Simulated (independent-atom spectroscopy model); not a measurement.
Ion backscattering of Sc₅Cu₅O₁₃

Material: Sc₅Cu₅O₁₃, density 4.535 g/cm³ (from a DFT-relaxed cell). Simulated ion backscattering from a thin film (Rutherford cross sections with L'Ecuyer screening, mean atomic weights, no energy loss or resonances); ideal resolution, and atoms about as light as the ion give no peak.

Input settings:

```yaml
task: "rbs"
elements: ["Sc", "Cu", "O"]
counts: [5, 5, 13]
density: 4.535   # g/cm^3
ion: "He"
ion_energy: 1.0   # MeV
scattering_angle: 170   # deg
```

Conditions: 1 MeV ⁴He ions, scattering angle 170°.

```
energy (keV)  assignment  relative intensity  kinematic factor  cross section (b/sr)
         362           O                17.7            0.3625                 0.296
         702          Sc                52.2            0.7016                  2.27
         779          Cu               100.0            0.7785                  4.35
```

Problem. How do the shares of the listed intensity compare with the atomic fractions?

Solution. Cu: 58.9 % of the intensity, 21.7 % of the atoms; Sc: 30.7 % of the intensity, 21.7 % of the atoms; O: 10.4 % of the intensity, 56.5 % of the atoms. The Rutherford cross section grows roughly as Z².
